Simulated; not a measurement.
Input:

Input:
```yaml
crystal:
  lattice:
    - [0.0, 2.6383341733, 2.6383341733]
    - [2.6383341733, 0.0, 2.6383341733]
    - [2.6383341733, 2.6383341733, 0.0]
  atoms:
    - { symbol: Ta, position: [0.0, 0.0, 0.0] }
    - { symbol: Mo, position: [0.5, 0.5, 0.5] }
kpoints:
  mp_grid: { grid: [13, 13, 13] }
hamiltonian:
  xc: pbesol
  pseudopotentials: { paw: { folder: ./paw }, kind: paw }
scf:
  occupations: { method: fermi_dirac, width: 0.1 }
phonons:
  method: dfpt
  response_accuracy: low
  eigenvectors: true
  rigid_motions: translations
```

Output (shortened):

```
Pseudopotential: Ta, paw, valence charge 13
Pseudopotential: Mo, paw, valence charge 14
Functional definition: PBEsol
Crystal: 2 atoms, lattice volume = 36.730 Å³
Basis set: ecut = 420 eV, 725 PW (Γ), exchange–correlation on 50×50×50 points (8 copies of the dense FFT grid, shifted against one another)
Bands: 18, of which v1, the nominal top of the filled ones, is band 14 counted from 1 (13 counted from 0)
Symmetry: 48 space group operations
k-points: 196 of 2197 (irreducible under 8 space group operations, time reversal used)
SCF iter   1: F=—  HF=-14705.398309 eV  |F-HF|=—  |Δ(HF+E_count)|=         —  Δρ=1.51e-1  dr2=1.45e1  ethr=3.10e-3  ⟨swp⟩=5.0  Hψ=14335  notcnv=0
preconditioner: auto → Kerker (q_TF=auto, 2.592 Å⁻¹)
SCF iter   2: F=—  HF=-14703.414352 eV  |F-HF|=—  |Δ(HF+E_count)|=    1.98e0  Δρ=7.81e-2  dr2=3.82e0  ethr=3.10e-3  ⟨swp⟩=2.0  Hψ=7584  notcnv=0
SCF iter   3: F=—  HF=-14702.831252 eV  |F-HF|=—  |Δ(HF+E_count)|=   5.83e-1  Δρ=1.32e-2  dr2=7.72e-2  ethr=3.10e-3  ⟨swp⟩=2.9  Hψ=7899  notcnv=0
SCF iter   4: F=—  HF=-14702.823551 eV  |F-HF|=—  |Δ(HF+E_count)|=   7.70e-3  Δρ=6.29e-3  dr2=2.37e-2  ethr=2.86e-4  ⟨swp⟩=2.6  Hψ=7611  notcnv=0
SCF iter   5: F=—  HF=-14702.820212 eV  |F-HF|=—  |Δ(HF+E_count)|=   3.34e-3  Δρ=2.42e-3  dr2=3.54e-3  ethr=8.77e-5  ⟨swp⟩=1.1  Hψ=3540  notcnv=0
SCF iter   6: F=—  HF=-14702.819643 eV  |F-HF|=—  |Δ(HF+E_count)|=   5.69e-4  Δρ=4.13e-4  dr2=1.08e-4  ethr=1.31e-5  ⟨swp⟩=1.9  Hψ=3908  notcnv=0
SCF iter   7: F=—  HF=-14702.819628 eV  |F-HF|=—  |Δ(HF+E_count)|=   1.49e-5  Δρ=2.56e-5  dr2=3.99e-7  ethr=4.01e-7  ⟨swp⟩=2.0  Hψ=4280  notcnv=0
SCF iter   8: F=—  HF=-14702.819628 eV  |F-HF|=—  |Δ(HF+E_count)|=   2.88e-7  Δρ=3.97e-6  dr2=7.20e-9  ethr=1.48e-9  ⟨swp⟩=2.2  Hψ=5273  notcnv=0
SCF iter  10: F=-14702.819628 eV  HF=-14702.819628 eV  |F-HF|=0.00e0  |Δ(HF+E_count)|=  3.64e-11  Δρ=9.96e-8  dr2=2.70e-12  ethr=1.00e-12  ⟨swp⟩=5.8  Hψ=15203  notcnv=0
SCF 1 converged in 10 iterations: F = -14702.819628 eV  dr2 = 2.70e-12
DFPT response loops at Γ: preconditioner auto → Kerker (q_TF=auto, 2.592 Å⁻¹) (partly filled bands, converged f_vac=0.000) …
SCF converged after 10 iterations
Free energy (F): -14702.819628 eV
Harris-Foulkes:  -14702.819628 eV  (|F-HF|=0.00e0)
Internal energy: -14702.765034 eV  (E = F + TS)
E sigma→0 (E₀):  -14702.792331 eV
Entropy (-TS):   -0.054594 eV (-27.297 meV/atom)
Fermi energy:    17.559135 eV
--- Per-component energies (eV) ---
  E_band       = -218.023827
  E_kinetic    = 817.612134
  E_local      = -1560.820043  (includes V_loc(G=0)·N_el)
  E_nonlocal   = 144.748100
  E_hartree    = 549.748707
  E_xc         = -493.170692
  E_vxc        = -451.595065  (∫ρ·V_xc dr)
  E_paw        = -11336.678903  (= ΣΔE_a)
  E_vpaw       = -267.466583  (= ΣTr[D̂ρ^β])
  E_aug_tail   = 0.000150  (compensation charges beyond the density's cutoff)
  E_ewald      = -2824.627500
  E_core_change = 0.423013  (= ΣΔE_core)
  E_smearing   = -0.054594  (= −TS)
  E_closure    = 0.000000  (closes the sum)
  Σ components = -14702.819628   (vs F -14702.819628, Δ=0.00e0)
  [band-id]    e_kinetic+e_local+e_nonlocal+2·e_hartree+e_vxc+e_vpaw+e_augmentation_tail = -218.023892   (vs E_band -218.023827, Δ=-6.50e-5)
--- Band table (eV; the first three rows and the last of 196) ---
  k-point 0: bands = ["-49.9316", "-42.7082", "-17.2216", "-17.2216", "-17.2216", "-16.0618", "-16.0618", "-16.0618", "10.5229", "14.0699", "14.0699", "14.3989", "14.3989", "14.3989", "22.8136", "22.8136", "22.8136", "25.1582"]
  k-point 1: bands = ["-49.9311", "-42.7084", "-17.2122", "-17.2094", "-17.2094", "-16.0830", "-16.0789", "-16.0789", "10.6665", "14.1645", "14.1645", "14.3919", "14.4916", "14.4916", "22.6097", "22.6824", "22.6824", "25.1043"]
  k-point 2: bands = ["-49.9298", "-42.7091", "-17.1843", "-17.1735", "-17.1735", "-16.1433", "-16.1281", "-16.1281", "11.0868", "14.3856", "14.4448", "14.4448", "14.7661", "14.7661", "22.0654", "22.2894", "22.2894", "23.9705"]
  k-point 195: bands = ["-49.9220", "-42.7097", "-17.5015", "-17.4926", "-16.9284", "-16.4673", "-15.8894", "-15.8852", "14.2007", "14.5025", "14.8073", "15.4848", "17.3623", "18.3780", "18.6283", "20.2080", "20.6903", "21.2921"]
--- Phonons (Γ-DFPT): 2 representative perturbations + reference, on 196 of 2197 k-points (Σ response iterations 4) ---
  ASR residual: 2.119e-3 → 0.000e0 eV/Å²; symmetrization residual: 7.882e-5 eV/Å²
  ASR residual per site (eV/Å²): 1.20e-3 2.12e-3
  Γ frequencies (cm⁻¹): 0.00 0.00 0.00 241.76 241.76 241.76
  non-analytic LO–TO correction: not included (Born effective charges unavailable; polar crystals: no LO–TO splitting at Γ)
```

Cost: very roughly 70 core-seconds on shared cores.

Space group Fm-3m (rock salt). The start of the workflow was typed in or built on a structure type; neither database checked (COD, Materials Project) lists it. Whether it is the stable phase at ambient conditions was not checked. The cell was relaxed with PBEsol under the symmetry of its start. At this level the phase is mechanically unstable. The run is not spin-polarised. Its formation energy is positive at this level, so the cell may be metastable or incomplete. As this level gives no gap, phonon frequencies hold no LO–TO term and depend on the k-mesh and smearing (Fermi–Dirac, 0.1 eV here). Spin–orbit coupling is left out wherever it is not named.

Potentials: the earlier of the program's two PAW sets. The files were generated under PBE; for other functionals the program regenerates the frozen cores, and for LDA and PBEsol the local potential too.

The program is a plane-wave DFT code.
